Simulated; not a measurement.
LiTl (CsCl type, Pm-3m), PBE in a plane-wave PAW code, all energies at zero smearing, with the estimated change up to a 700 eV cutoff added, with one set of potentials and settings (totals compare only within such a set). Cell of 2 atoms (1 Tl, 1 Li): -11649.282 eV.

| element | reference phase | E (eV/atom) |
|---|---|---|
| Tl | P6_3/mmc, 2 atoms in the cell | -11444.1498 |
| Li | Fm-3m, 1 atoms in the cell | -204.6902 |

Formation energy per atom, worked out: (-11649.282 − 1×(-11444.1498) − 1×(-204.6902))/2 = -0.221 eV/atom (-21 kJ per mol of atoms), at 0 K, without zero-point energy or fitted corrections.

The workflow started from an entry of the Crystallography Open Database (COD). Its standing as an ambient phase is unchecked. The cell was relaxed with PBE under the symmetry of its start; whether a distortion lowers the energy is not shown. The references are the lowest solids computed at this level, not always the standard phases. Scalar-relativistic: spin–orbit coupling is off unless named, which matters more the heavier the elements.

Potentials: the later of the program's two PAW sets.
